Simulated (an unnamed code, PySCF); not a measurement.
Task: A design asks for mean static polarisability 29 to 42 bohr³ (PBE/def2-TZVPD, PySCF); atomisation energy 620 to 990 kcal/mol (CCSD(T)/CBS(cc-pVTZ,cc-pVQZ) + [CCSDT(Q) - CCSD(T)]/cc-pVDZ + core + X2C, the unnamed code). Which of the computed substances qualify?

Result: One answer among several that fit: 

```json
[
 {"substance": "C2H6O (SMILES COC)", "mean static polarisability": "35.6 bohr³", "atomisation energy": "799.5 kcal/mol", "conditions": "gas phase, geometry B3LYP-D3(BJ)/def2-TZVP; electronic, to ground-state atoms. No spin-orbit coupling"}
]
```

Stability and synthesis are not judged here.
